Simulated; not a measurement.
A starting guess for PbO2:

```yaml
crystal:
  lattice:
    - [4.95770, 0.00000, 0.00000]
    - [0.00000, 4.95770, 0.00000]
    - [0.00000, 0.00000, 3.38790]
  atoms:
    - { symbol: Pb, position: [0.00000, 0.00000, 0.00000] }
    - { symbol: Pb, position: [0.50000, 0.50000, 0.50000] }
    - { symbol: O, position: [0.30720, 0.30720, 0.00000] }
    - { symbol: O, position: [0.19280, 0.80720, 0.50000] }
    - { symbol: O, position: [0.69280, 0.69280, 0.00000] }
    - { symbol: O, position: [0.80720, 0.19280, 0.50000] }
```

Task: What pressure does the unnamed program at the PBEsol level (PAW) find here?

Result: 3.3 GPa.

Task: Cell and atoms are relaxed under the start's symmetry. What changes?

Result: The volume grows by 2.2 % and the energy changes by -3 meV/atom; space group P4_2/mnm. Structure at the end of this first relaxation, on a coarse k-mesh:
```yaml
crystal:
  lattice:
    - [4.99666, 0.00000, 0.00000]
    - [0.00000, 4.99666, 0.00000]
    - [0.00000, 0.00000, 3.41028]
  atoms:
    - { symbol: Pb, position: [0.00000, 0.00000, 0.00000] }
    - { symbol: Pb, position: [0.50000, 0.50000, 0.50000] }
    - { symbol: O, position: [0.30765, 0.30765, 0.00000] }
    - { symbol: O, position: [0.19235, 0.80765, 0.50000] }
    - { symbol: O, position: [0.69235, 0.69235, 0.00000] }
    - { symbol: O, position: [0.80765, 0.19235, 0.50000] }
```

Symmetry was held in the PBEsol relaxation. Spin–orbit coupling is left out wherever it is not named.

Potentials: the later of the program's two PAW sets.
